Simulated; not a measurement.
The relaxation started from an entry of Materials Project.

The end point of a relaxation of CsCr(MoO4)2. Space group P-3m1 (No. 164). Level of theory: r2SCAN (plane waves to 500 eV, PAW, scalar-relativistic).

Space group P-3m1 (No. 164); a = 5.672 Å, b = 5.672 Å, c = 8.026 Å, α = 90.00°, β = 90.00°, γ = 120.00°

```
atom  site  symmetry       x       y       z
----  ----  --------  ------  ------  ------
Cs      1a      -3m.  0.0000  0.0000  0.0000
Cr      1b      -3m.  0.0000  0.0000  0.5000
Mo      2d       3m.  0.6667  0.3333  0.2901
O       2d       3m.  0.6667  0.3333  0.0753
O       6i       .m.  0.3219  0.1610  0.3575
```

Task: Estimate the band gap that r2SCAN returns for this input.

Result: 2.23 eV, indirect (valence top at k = (0, -0.5, -0.5), conduction bottom at Γ); its edges lie in opposite spin channels (no spin-orbit coupling).

Task: What magnetic moment does r2SCAN give?

Result: Net 0.25 μB/atom, ferromagnetic.

Spin state reached: ferromagnetic (net 0.25 μB/atom), from parallel starting moments; other spin orders were not run from this start. The d or f electrons are treated with no Hubbard U.

The run could not lose the symmetry of its start.
